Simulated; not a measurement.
Starting cell, hypothetical Sc (diamond):

```
Sc
1.0
    0.00000     6.49935     6.49935
    3.24968     3.24968     6.49935
    3.24968     3.24968     0.00000
Sc
4
Cartesian
  1.62484   8.12419   8.12419
  1.62484   4.87451   4.87451
  0.00000   0.00000   0.00000
  3.24968   6.49935   9.74903
```

A phonon eigenvector at X = (0.5, 0.5, 0.0) is frozen into this cell: atom i moves by Q times the vector below, so Q is the largest atomic displacement, in Å. The cell is held. It is one choice among 2 degenerate patterns. (q is in reciprocal vectors of the primitive cell; the cell shown is doubled to hold the pattern.)

| atom | x | y | z |
|---|---|---|---|
| Sc1 | 0.994 | -0.111 | 0.000 |
| Sc2 | -0.994 | 0.111 | 0.000 |
| Sc3 | -0.111 | 0.994 | 0.000 |
| Sc4 | 0.111 | -0.994 | 0.000 |

The numbers are results of PBE (plane waves to 420 eV, PAW, scalar-relativistic), not measurements. k mesh 12×12×12 (Γ-centred), Fermi-Dirac smearing 0.05 eV. Energies are smeared free energies. With partly filled bands, energies and forces of such displacements shift with the k mesh and the smearing. Sc is run without spin polarisation. Sc was placed on the diamond prototype; in this space group it isn't among the measured cells at hand, so it is a hypothetical phase, unless it forms under other conditions; the measured ambient cells at hand have space group No. 194. Sc was relaxed with its symmetry unable to fall. ΔE is measured from the undisplaced structure. The last digit holds for this mesh only.

| Q (Å) | ΔE (meV/cell) |
|---|---|
| -0.660 | withheld |
| -0.550 | -2120.2 |
| -0.440 | -1446.7 |
| -0.330 | -851.0 |
| -0.220 | -387.9 |
| -0.110 | -98.2 |
| 0.000 | 0.0 |
| 0.110 | -98.2 |
| 0.220 | -387.9 |
| 0.330 | -851.0 |
| 0.440 | -1446.7 |
| 0.550 | -2120.2 |
| 0.660 | withheld |

Problem. Fit an even polynomial form (powers 2, 4, 6) to the given rows and predict ΔE at Q = 0.660.

Solution. Least squares on the 11 given rows: ΔE = (-8196)·Q² + (3371)·Q⁴ + (1826)·Q⁶, in meV/cell with Q in Å; root-mean-square residual 0.53 meV/cell. At 0.660 the fit gives -2779.6 meV/cell; the calculation gives -2815.6 meV/cell, so the extrapolation is off by 36.0 (+1.3 %). The quadratic term alone would give -3570.2 meV/cell: it is negative, as the undisplaced cell is unstable along this move.

(A displaced cell: forces are minus the slopes of the energy, force constants its curvatures, and phonons follow from these.)
